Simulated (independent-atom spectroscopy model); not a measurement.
Simulated microprobe data: single-scattering Monte Carlo (8000 tracks, Dirac elastic cross sections, Joy-Luo stopping), k-ratios against notional pure-element standards, absorption on the way out, no fluorescence or Coster-Kronig feeding. H to Be give no line.

Task: At 20 keV and take-off angle 52.5° a compound of density 8.344 g/cm³ gives the k-ratios Tb Lα 0.118, Mn Kα 0.276, Sn Lα 0.567. It holds only these elements. What is its simplest formula?

Result: The composition follows by iterating the matrix correction: TbMn₆Sn₆, with mass fractions Tb 13.2 %, Mn 27.5 %, Sn 59.3 %. The matrix corrections, mass fraction over k-ratio, are Tb 1.12, Mn 0.99, Sn 1.05; the escaping fractions of the generated X-rays are Tb 0.91, Mn 0.89, Sn 0.86.

Run: 0.91 s of CPU time on 1 thread of Intel(R) Xeon(R) Processor @ 2.60GHz (shared host), peak memory 0.87 GiB. The time includes the standards where they had not yet been cached.
